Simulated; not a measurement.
A run. Input:

Input:
```yaml
crystal:
  lattice:
    - [3.2855712029, 0.0, 0.0]
    - [0.0, 3.2855712029, 0.0]
    - [0.0, 0.0, 3.2855712029]
  atoms:
    - { symbol: Sc, position: [0.5, 0.5, 0.5] }
    - { symbol: Pt, position: [0.0, 0.0, 0.0] }
kpoints:
  mp_grid: { grid: [12, 12, 12] }
  band_path:
    path:
      - [[0.0, 0.0, 0.0], [0.0, 0.5, 0.0], [0.5, 0.5, 0.0], [0.0, 0.0, 0.0], [0.5, 0.5, 0.5], [0.0, 0.5, 0.0]]  # Γ-X-M-Γ-R-X
      - [[0.5, 0.5, 0.5], [0.5, 0.5, 0.0]]  # R-M
    npoints: 18
hamiltonian:
  xc: r2scan
  pseudopotentials: { kind: paw }
scf:
  n_extra_bands: 8
  convergence: { dr2_threshold: 0.0000000001 }
  occupations: { method: gaussian, width: 0.1 }
checkpoint: { write: metal.run }
output:
  forces: true
  stress: true
  eigenvalues: true
  cutoff_correction: 700 eV
  dos:
    e_range: [-15.0, 12.0]
    de: 0.05
    nscf_kmesh: { grid: [19, 19, 19] }
    projected: { site_lists: { cell: [Pt, Sc] } }
```

Output (shortened):

```
Pseudopotential: Sc, paw, valence charge 11
Pseudopotential: Pt, paw, valence charge 18
Functional definition: r2SCAN
Crystal: 2 atoms, lattice volume = 35.468 Å³
Basis set: ecut = 500 eV, 895 PW (Γ), exchange–correlation on 96×96×96 points (64 copies of the dense FFT grid, shifted against one another)
Bands: 23, of which v1, the nominal top of the filled ones, is band 15 counted from 1 (14 counted from 0)
Symmetry: 48 space group operations
Space group: Pm-3m (ITA 221), of the structure as read, at distance tolerance 3.3e-5 Å
k-points: 84 of 1728
SCF iter   1: F=—  HF=-14680.010555 eV  |F-HF|=—  |Δ(HF+E_count)|=         —  Δρ=2.03e-2  dr2=2.65e-1  dr2_τ=2.89e-2  ethr=1.77e-3  ⟨swp⟩=5.0  Hψ=7892  notcnv=0  defer=24
preconditioner: auto → none
SCF iter   2: F=—  HF=-14679.999653 eV  |F-HF|=—  |Δ(HF+E_count)|=   1.09e-2  Δρ=5.45e-3  dr2=1.69e-2  dr2_τ=7.04e-3  ethr=9.13e-4  ⟨swp⟩=2.0  Hψ=3129  notcnv=0  defer=171
SCF iter   3: F=—  HF=-14680.000125 eV  |F-HF|=—  |Δ(HF+E_count)|=   4.73e-4  Δρ=2.66e-3  dr2=2.02e-3  dr2_τ=3.17e-4  ethr=5.83e-5  ⟨swp⟩=2.3  Hψ=2929  notcnv=0  defer=171
SCF iter   4: F=—  HF=-14680.000663 eV  |F-HF|=—  |Δ(HF+E_count)|=   5.38e-4  Δρ=1.45e-3  dr2=7.47e-4  dr2_τ=5.50e-5  ethr=6.97e-6  ⟨swp⟩=2.2  Hψ=2441  notcnv=0  defer=171
SCF iter   5: F=—  HF=-14680.000670 eV  |F-HF|=—  |Δ(HF+E_count)|=   6.77e-6  Δρ=2.65e-4  dr2=1.83e-5  dr2_τ=2.71e-6  ethr=2.57e-6  ⟨swp⟩=2.4  Hψ=2612  notcnv=0  defer=171
SCF iter   6: F=—  HF=-14680.000690 eV  |F-HF|=—  |Δ(HF+E_count)|=   2.02e-5  Δρ=4.74e-5  dr2=8.17e-7  dr2_τ=9.25e-8  ethr=6.32e-8  ⟨swp⟩=2.4  Hψ=2637  notcnv=0  defer=171
SCF iter   7: F=—  HF=-14680.000698 eV  |F-HF|=—  |Δ(HF+E_count)|=   7.82e-6  Δρ=1.02e-5  dr2=3.41e-8  dr2_τ=1.37e-9  ethr=2.82e-9  ⟨swp⟩=2.0  Hψ=2236  notcnv=0  defer=171
SCF iter   8: F=—  HF=-14680.000698 eV  |F-HF|=—  |Δ(HF+E_count)|=   4.24e-8  Δρ=1.94e-6  dr2=2.40e-9  dr2_τ=2.20e-10  ethr=1.18e-10  ⟨swp⟩=2.2  Hψ=2571  notcnv=0  defer=171
SCF iter   9: F=-14680.000698 eV  HF=-14680.000698 eV  |F-HF|=2.18e-11  |Δ(HF+E_count)|=   1.24e-9  Δρ=3.45e-7  dr2=7.87e-11  dr2_τ=4.95e-13  ethr=1.00e-12  ⟨swp⟩=7.1  Hψ=8104  notcnv=0
SCF 1 converged in 9 iterations: F = -14680.000698 eV  dr2 = 7.87e-11
NSCF: frozen V_eff on 110 k-points
NSCF: frozen V_eff on 220 k-points
SCF converged after 9 iterations
Free energy (F): -14680.000698 eV
Harris-Foulkes:  -14680.000698 eV  (|F-HF|=2.18e-11)
Internal energy: -14679.993416 eV  (E = F + TS)
E sigma→0 (E₀):  -14679.997057 eV
Entropy (-TS):   -0.007282 eV (-3.641 meV/atom)
Estimated correction to a cutoff of 700 eV: -0.004752 eV
Fermi energy:    16.861931 eV
--- Per-component energies (eV) ---
  E_band       = -368.576266
  E_kinetic    = 901.556547
  E_local      = -2526.100833  (includes V_loc(G=0)·N_el)
  E_nonlocal   = 280.832614
  E_hartree    = 923.281526
  E_xc         = -352.788200
  E_vxc        = -483.517968  (∫ρ·V_xc dr)
  E_paw        = -10443.619412  (= ΣΔE_a)
  E_vpaw       = -419.589590  (= ΣTr[D̂ρ^β])
  E_aug_tail   = 0.000162  (compensation charges beyond the density's cutoff)
  E_vtau       = 31.680057  (kinetic-family band-sum trace: ∫τ·v_τ [+ j·A + Jᵃ·Aᵃ] dr)
  E_ewald      = -3462.685834
  E_core_change = -0.469986  (= ΣΔE_core)
  E_smearing   = -0.007282  (= −TS)
  E_closure    = 0.000000  (closes the sum)
  Σ components = -14680.000698   (vs F -14680.000698, Δ=0.00e0)
  [band-id]    e_kinetic+e_local+e_nonlocal+2·e_hartree+e_vxc+e_vpaw+e_augmentation_tail+e_vtau = -368.575959   (vs E_band -368.576266, Δ=3.07e-4)
--- Forces (eV/Å), atoms counted from 1 ---
  atom   1  Sc     0.00000000     0.00000000     0.00000000
  atom   2  Pt     0.00000000     0.00000000     0.00000000
  max |Σ_I F_I| component: 0.0 eV/Å
--- Stress (GPa, compression-positive) ---
       -0.000287       0.000000       0.000000
        0.000000      -0.000287       0.000000
        0.000000       0.000000      -0.000287
  P = ⅓ Tr σ = -0.0003 GPa (-0.003 kbar)
--- Band table (eV; the first three rows and the last of 84) ---
  k-point 0: bands = ["-83.8015", "-37.4043", "-37.4043", "-37.4043", "-35.2226", "-12.7559", "-12.7559", "-12.7559", "8.4295", "11.4887", "11.4887", "13.9139", "13.9139", "13.9139", "18.5339", "18.5339", "20.4545", "20.4545", "20.4545", "24.4012", "24.4012", …
  k-point 1: bands = ["-83.8015", "-37.4076", "-37.4040", "-37.4040", "-35.2204", "-12.7713", "-12.7552", "-12.7552", "8.5600", "11.5342", "11.5702", "13.8824", "13.8824", "13.9377", "18.4379", "18.5533", "20.1861", "20.1861", "20.4072", "23.8536", "24.8320", …
  k-point 2: bands = ["-83.8013", "-37.4169", "-37.4034", "-37.4034", "-35.2145", "-12.8132", "-12.7532", "-12.7532", "8.9372", "11.6643", "11.8040", "13.7981", "13.7981", "14.0041", "18.1720", "18.5524", "19.6177", "19.6177", "20.2769", "22.6722", "25.8835", …
  k-point 83: bands = ["-83.7987", "-37.4370", "-37.4370", "-37.4370", "-35.1667", "-12.9252", "-12.9252", "-12.9252", "12.3364", "12.3364", "12.3364", "15.2784", "15.2784", "15.4513", "15.4513", "15.4513", "20.0122", "20.7254", "20.7254", "25.8545", …
```

Cost: about 13 core-seconds (a rough figure) on shared cores.

The first step of the workflow began from a Materials Project structure, measured or hypothetical; the Crystallography Open Database files this formula in space group No. 221, but the cells were not matched. Its standing as an ambient phase is unchecked. The cell was relaxed with r²SCAN under the symmetry of its start; its stability against distortions is not shown here. The run is not spin-polarised. Spin–orbit coupling is left out wherever it is not named.

Potentials: the later of the program's two PAW sets.

The program is a plane-wave DFT code.
